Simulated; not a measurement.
Simulated powder pattern, Fe Kα, λ = 1.93735 Å (kinematic, ideal powder, no thermal factors, no anomalous dispersion; the 30 strongest lines at most, above 1 %, up to 2θ = 90°):

```
2θ (°)  d (Å)  I/Imax (%)
------  -----  ----------
42.84   2.653         100
49.88   2.297          88
73.21   1.624          56
88.73   1.385          46
```

The pattern belongs to a structure relaxed with plane-wave PAW PBE.

Question: Which of these materials gives this?
(A) ZrN, rock salt
(B) Cu3Au, Cu3Au type
(C) IrO2, rutile
(D) InPd, CsCl type

Answer: A, ZrN, rock salt

Question: Give the lattice parameters.

Answer: a = 4.595 Å.

Space group Fm-3m (rock salt). The PBE relaxation kept the symmetry of its start; of distortions, only those at the zone centre were tested. The run is not spin-polarised.

Potentials: the later of the program's two PAW sets.
